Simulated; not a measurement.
AlN (rock salt, Fm-3m) at seven volumes, DFT-r²SCAN+D4 with PAW potentials, scaled uniformly. One row is withheld.

| V (Å³/atom) | P (GPa) | gap on the k-mesh (eV) |
|---|---|---|
| 7.423 | 31.83 | 5.82 |
| 7.668 | ? | ? |
| 7.913 | 9.07 | 5.93 |
| 8.157 | -0.02 | 5.61 |
| 8.402 | -7.86 | 5.31 |
| 8.647 | -14.62 | 5.03 |
| 8.891 | -20.46 | 4.76 |

### Question
Fit the shown pressures and predict the withheld one.

### Answer
P = (3/2)B₀(x^(7/2) − x^(5/2))[1 + (3/4)(B′ − 4)(x − 1)] with x = (V₀/V)^(2/3). Least squares on the six rows gives V₀ = 8.157 Å³/atom, B₀ = 281 GPa, B′ = 3.90. At V = 7.668, x = 1.0421 and P = 19.60 GPa. The run itself gave 19.61 GPa.

### Question
Do the same for the gap.

### Answer
A parabola in y = ln(V/V₀) gives E_g = 5.64 + (-6.8)y + (-47)y² eV; at y = -0.0618 that is 5.88 eV. The run gave 5.88 eV, but so close a match is partly luck. On compression the gap rises steeply down to 7.913 Å³/atom and then falls slowly, which suggests that another band edge takes over. A parabola smooths over such a kink and falls clearly short of the 5.93 eV in the table.

This is a known high-pressure phase of the composition, relaxed here at zero pressure and then scaled, all without temperature. Symmetry was held in the r²SCAN+D4 relaxation; its stability against distortions is not shown here. The volume moved by -38 % from the start of the relaxation, which was a different, much more open structure.

Potentials: the later of the program's two PAW sets.
